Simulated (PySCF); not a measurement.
**Data sheet of H2ClIn (SMILES [Cl][InH2])**

```
quantity                         value                     level  conditions
--------------------------  ----------  ------------------------  ----------
dipole moment                   3.13 D  M06-2X/def2-TZVPD, PySCF         [1]
dipole moment                   3.10 D   ωB97X/def2-TZVPD, PySCF         [1]
highest occupied level        -9.46 eV  M06-2X/def2-TZVPD, PySCF         [1]
highest occupied level       -10.62 eV   ωB97X/def2-TZVPD, PySCF         [1]
mean static polarisability  52.4 bohr³  M06-2X/def2-TZVPD, PySCF         [1]
mean static polarisability  52.6 bohr³   ωB97X/def2-TZVPD, PySCF         [1]
orbital gap                    7.89 eV  M06-2X/def2-TZVPD, PySCF         [1]
orbital gap                   10.33 eV   ωB97X/def2-TZVPD, PySCF         [1]
```

[1] gas phase, geometry PBE-D3(BJ)/def2-TZVP.

Levels differ between rows, so values are not all on one footing.
